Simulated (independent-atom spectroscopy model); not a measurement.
**Angle-resolved photoemission from 8.1 nm ZrO₂ on SrTiO₃**

Simulated: angle-resolved photoelectron peak ratio of a uniform film on a substrate, with effective attenuation lengths from TPP-2M inelastic mean free paths (nominal band gaps) corrected for elastic scattering by the single-scattering albedo, Dirac-Hartree-Slater cross sections, magic-angle geometry in the dipole approximation. Angles are from the surface normal. Film ZrO₂ (5.27 g/cm³) on SrTiO₃ (5.12 g/cm³), photon energy 9251.7 eV, peaks Zr 2s (film) and Ti 1s (substrate).

Attenuation lengths: 8.82 nm for the film peak in the film, 5.93 nm for the substrate peak in the film and 5.83 nm in the substrate.

The ratio is R = R∞·[1 − exp(−d/(L_f cos θ))]/exp(−d/(L_s cos θ)), with L_f and L_s the first two lengths and R∞ = 1.073 the ratio of the bulk signals, which holds the third.

```tsv
emission angle (°)	film/substrate ratio
0	2.53
10	2.60
20	2.86
30	3.39
40	4.46
45	5.38
50	6.83
55	9.26
```
